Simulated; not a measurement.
Input:

GaAs:
```cif
data_AsGa
_chemical_formula_sum 'Ga1 As1'
_space_group_name_H-M_alt 'P 1'
_space_group_IT_number 1
_cell_length_a 4.00605
_cell_length_b 4.00605
_cell_length_c 4.00605
_cell_angle_alpha 60.000
_cell_angle_beta 60.000
_cell_angle_gamma 60.000
loop_
_space_group_symop_operation_xyz
  'x, y, z'
loop_
_atom_site_label
_atom_site_type_symbol
_atom_site_fract_x
_atom_site_fract_y
_atom_site_fract_z
_atom_site_occupancy
Ga1 Ga 0.00000 0.00000 0.00000 1
As1 As 0.75000 0.75000 0.75000 1
```

This is the r²SCAN-relaxed structure.

Question: All from r²SCAN (plane waves, PAW), unless another level is named. Give the electronic dielectric constant ε∞ (DFPT).

Answer: 11.6.

Question: Next, the static dielectric constant ε0 (ions relaxed, cell fixed)?

Answer: 13.6.

Question: And the largest static χ(2) component?

Answer: 220 pm/V.

Question: Give the Bader charges.

Answer: Ga +0.77, As -0.77 e.

Space group F-43m (zinc blende). The r²SCAN relaxation kept the symmetry of its start; phonons on a q-mesh show no instability. Spin–orbit coupling is left out wherever it is not named.

Potentials: the earlier of the program's two PAW sets. The files were generated under PBE; for other functionals the program regenerates the frozen cores, and for LDA and PBEsol the local potential too.
